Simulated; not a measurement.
The relaxed structure here is a generated cell of SnS2: the first start was made by placing the elements on the sites of a structure type, and the end was not matched to a known phase here, so it may be hypothetical. Known forms of SnS2 include space group No. 164.

One stationary structure of SnS2. Space group Cmmm (No. 65). The numbers are results of PBE (plane waves to 420 eV, PAW, scalar-relativistic), not measurements.

```xyz
3
Lattice="2.3748 -3.8391 0.0000 2.3748 3.8391 0.0000 0.0000 0.0000 3.9637" Properties=species:S:1:pos:R:3 pbc="T T T"
Sn     0.0000     0.0000     1.9819
S      2.3748    -1.7732     0.0000
S      2.3748     1.7732     0.0000
```

| Property | Result |
|---|---|
| Volume per atom | 24.09 Å³ |
| Band gap | no gap (metallic) |
| Density of states at the Fermi level | about 0.32 states/eV/atom (0.05 eV Fermi–Dirac broadening, 12×12×12 k-mesh) |
| Shortest distances | S–S 2.39 Å; S–Sn 2.86 Å |
| k-mesh | 12×12×12 |

Band energies at high-symmetry points (eV from the Fermi level; labels of this space group; no spin-orbit coupling), from −5 eV up to 2.8 eV:

```csv
point,energies
Γ,-3.60 -3.39 -1.17 0.28 0.75
Y,-2.78 -0.62 -0.42 -0.31 1.54 2.29 2.60
C0,-3.85 -2.32 -1.36 -1.33 -1.32 1.71 2.02 2.64
Σ0,-3.85 -2.32 -1.36 -1.33 -1.32 1.71 2.02 2.64
Z,-2.63 -1.70 -1.56 -0.66 1.23 2.36
A0,-4.99 -4.75 -3.49 -2.23 -0.65 2.35 2.49
E0,-4.99 -4.75 -3.49 -2.23 -0.65 2.35 2.49
T,-1.02 0.36 0.75
```

No spin polarisation in the result.

The run could not lose the symmetry of its start, so the end can be a saddle point.

It was reached from a disturbed copy of a P6/mmm (No. 191) cell, against which it lies -0.23 eV/atom.
